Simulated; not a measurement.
Crystals of one space group, with the same sites and like axis ratios (P-6m2), relaxed and computed with an electronic-structure code at the PBE level (PAW).

| crystal | a (Å) | V (Å³/atom) | ΔH_f (eV/atom) | spin order and moments (μB) | B₀ by P(V) fit (GPa) |
|---|---|---|---|---|---|
| TiGe | 2.972 | 16.35 | -0.43 | not spin-polarised | 117 |
| VGe | 2.916 | 14.56 | -0.15 | moments vanished | 146 |
| ZrGe | 3.200 | 19.77 | -0.46 | not spin-polarised | 102 |
| HfSi | 3.125 | 18.20 | -0.36 | not spin-polarised | 117 |
| HfGe | (withheld) | (withheld) | (withheld) | not spin-polarised | (withheld) |
| TaGe | 3.090 | 17.07 | -0.14 | not spin-polarised | 164 |

### Question
What belongs in the gaps?

### Answer

- HfGe, a (Å): 3.168
- HfGe, V (Å³/atom): 19.26
- HfGe, ΔH_f (eV/atom): -0.38
- HfGe, B₀ by P(V) fit (GPa): 112

Constructed cells (a structure type filled with these elements, in neither database checked): TiGe, P-6m2 (Ti on 1a, Ge on 1f); VGe, P-6m2 (V on 1a, Ge on 1f); ZrGe, P-6m2 (Zr on 1a, Ge on 1f); HfSi, P-6m2 (Hf on 1a, Si on 1f); HfGe, P-6m2 (Hf on 1a, Ge on 1f); TaGe, P-6m2 (Ta on 1a, Ge on 1f). Began spin-polarised and lost the moments: VGe, P-6m2 (V on 1a, Ge on 1f). All cells were relaxed under the symmetry of their starts (and spin orders); stability against distortions was not tested throughout. Rows with no word on spin ran without spin polarisation. Scalar-relativistic: spin–orbit coupling is off unless named, which matters more the heavier the elements.

Potentials: the later of the program's two PAW sets.

Formation energies count from the lowest solids of the elements computed at the same level, not from gases.
